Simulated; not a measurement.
Q: Each is relaxed and computed with plane-wave PAW PBE. Which is the only metal?
A. GeS, wurtzite
B. GeSe, wurtzite
C. V3Ge, Fm-3m (Ge on 4a, V on 4b, V on 8c)
D. SiGe, Pmma (Si on 2e, Si on 2f, Ge on 2e, Ge on 2f)

A: C, V3Ge, Fm-3m (Ge on 4a, V on 4b, V on 8c). V3Ge: metal; GeSe: gap 0.91 eV (indirect); GeS: gap 1.00 eV (indirect); SiGe: gap 0.37 eV (indirect). Spin orders computed, not proven ground states: V3Ge, Fm-3m (Ge on 4a, V on 4b, V on 8c) ferrimagnetic. Constructed cells (a structure type filled with these elements, in neither database checked): V3Ge, Fm-3m (Ge on 4a, V on 4b, V on 8c); GeSe, wurtzite; GeS, wurtzite. Typed or built starts, not in the databases checked: SiGe, Pmma (Si on 2e, Si on 2f, Ge on 2e, Ge on 2f). Not the usual ambient phases: GeSe and GeS in wurtzite (both are orthorhombic, layered), V3Ge in Fm-3m (usually A15). All cells were relaxed under the symmetry of their starts (and spin orders); stability against distortions was not tested throughout. Scalar-relativistic: spin–orbit coupling is off unless named, which matters more the heavier the elements.

Potentials: the later of the program's two PAW sets.
